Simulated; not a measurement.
input.yaml:

```yaml
crystal:
  lattice:
    - [3.8983870816, 0.0, 0.0]
    - [0.0, 3.8983870816, 0.0]
    - [0.0, 0.0, 3.8983870816]
  atoms:
    - { symbol: Ac, position: [0.0, 0.0, 0.0] }
    - { symbol: As, position: [0.5, 0.5, 0.5] }
basis:
  ecutwfc: 600
  ecutrho_ratio: 5
kpoints:
  mp_grid: { grid: [10, 10, 10] }
hamiltonian:
  xc: r2scan
scf:
  occupations: { method: gaussian, width: 0.05 }
output:
  forces: true
  stress: true
  eigenvalues: true
```

This is a trial structure made by placing the elements on a prototype's sites, so it needn't be the stable form.

Question: Before reading the output: what should come out?

Answer: Pressure -1.2 GPa, gap on the mesh zero (metallic) (r²SCAN, scalar-relativistic).

What the program printed, in part:

```
Pseudopotentials: kind: paw
Pseudopotential: Ac, paw, valence charge 21, recommended cutoff 590 eV (normal), Ac.paw
Pseudopotential: As, paw, valence charge 15, recommended cutoff 500 eV (meta_gga), As.paw
Crystal: 2 atoms, lattice volume = 59.245 Å³
Basis set: ecut = 600 eV, 1935 PW (Γ), exchange–correlation on 144×144×144 points (64 copies of the dense FFT grid, shifted against one another)
Bands: 22, of which v1, the nominal top of the filled ones, is band 18 counted from 1 (17 counted from 0)
Symmetry: 48 space group operations
Space group: Pm-3m (ITA 221), of the structure as read, at distance tolerance 3.9e-5 Å
k-points: 56 of 1000
Initial density: superposition of atomic densities (chi_scale 0.1, normalization cell, long waves kept (reshape's long-wave potential 0.00 eV rms))
Initial wavefunctions: pseudopotential atomic-orbital guess
Functional: x = r2scan, c = r2scan; τ floored in thin density (d = 2e-4 eV/Å³)
```

SCF trace (energy estimate counted from the last row):
```tsv
iteration	ΔE (eV)	density residual (eV)
1	-0.206	1.65e0
2	-0.051	4.07e-1
3	2.5e-03	4.59e-2
4	3.6e-03	8.82e-3
5	1.8e-04	1.84e-3
6	8.0e-06	1.61e-5
7	2.0e-06	1.74e-6
8	0.000	1.01e-7
9	0.000	3.28e-9
```

```
SCF 1 converged in 9 iterations: F = -20910.062104 eV  dr2 = 3.28e-9
SCF converged after 9 iterations
Free energy (F): -20910.062104 eV
E sigma→0 (E₀):  -20910.061807 eV
Entropy (-TS):   -0.000594 eV (-0.297 meV/atom)
Fermi energy:    13.319757 eV
--- Per-component energies (eV) ---
  E_band       = -832.154201
  E_kinetic    = 499.432067
  E_local      = -4733.517705  (includes V_loc(G=0)·N_el)
  E_nonlocal   = -42.199812
  E_hartree    = 1990.715611
  E_xc         = -679.169182
  E_vxc        = -335.008863  (∫ρ·V_xc dr)
  E_paw        = -13521.190761  (= ΣΔE_a)
  E_vpaw       = -222.306313  (= ΣTr[D̂ρ^β])
  E_aug_tail   = 0.000648  (compensation charges beyond the density's cutoff)
  E_vtau       = 20.013186  (kinetic-family band-sum trace: ∫τ·v_τ [+ j·A + Jᵃ·Aᵃ] dr)
  E_ewald      = -4422.999963
  E_core_change = -1.132412  (= ΣΔE_core)
  E_smearing   = -0.000594  (= −TS)
--- Forces (eV/Å), atoms counted from 1 ---
  atom   1  Ac     0.00000000     0.00000000     0.00000000
  atom   2  As     0.00000000     0.00000000     0.00000000
--- Stress (GPa, compression-positive) ---
       -1.229889       0.000000       0.000000
        0.000000      -1.229889       0.000000
        0.000000       0.000000      -1.229889
  P = ⅓ Tr σ = -1.2299 GPa (-12.299 kbar)
--- Band table (eV; the first three rows and the last of 56) ---
  k-point 0: bands = ["-62.9742", "-62.9742", "-62.9539", "-62.9539", "-62.9539", "-23.2408", "-21.5882", "-21.5882", "-21.5882", "-21.5837", "-21.5837", "-2.2430", "-2.2430", "-2.2430", "2.3321", "12.9421", "12.9421", "13.3689", "13.3689", "13.3689", "16.1925", "18.3047"]
  k-point 1: bands = ["-62.9742", "-62.9741", "-62.9539", "-62.9539", "-62.9539", "-23.2366", "-21.5882", "-21.5882", "-21.5882", "-21.5837", "-21.5835", "-2.3666", "-2.2324", "-2.2324", "2.4736", "12.3015", "13.0080", "13.2656", "13.2656", "13.6794", "16.8256", "18.0066"]
  k-point 2: bands = ["-62.9742", "-62.9740", "-62.9539", "-62.9539", "-62.9539", "-23.2253", "-21.5884", "-21.5884", "-21.5882", "-21.5837", "-21.5829", "-2.6631", "-2.2046", "-2.2046", "2.8340", "11.1503", "13.0014", "13.0014", "13.1977", "14.5143", "17.7031", "17.8556"]
  k-point 55: bands = ["-62.9735", "-62.9735", "-62.9541", "-62.9541", "-62.9541", "-23.1109", "-21.5895", "-21.5895", "-21.5895", "-21.5804", "-21.5804", "-2.8352", "-2.8352", "-2.8352", "3.9912", "9.5184", "9.5184", "9.5184", "18.1827", "18.1827", "18.1827", "19.3496"]
```

For elements this heavy, spin–orbit coupling would shift levels and gaps; it isn't included here.

Of two timed runs behind this (r2SCAN single point; inputs of 2 atoms), the shorter took 19 s of wall time and the longer 43 s, on 2 threads (processor not recorded). The program was a development build.
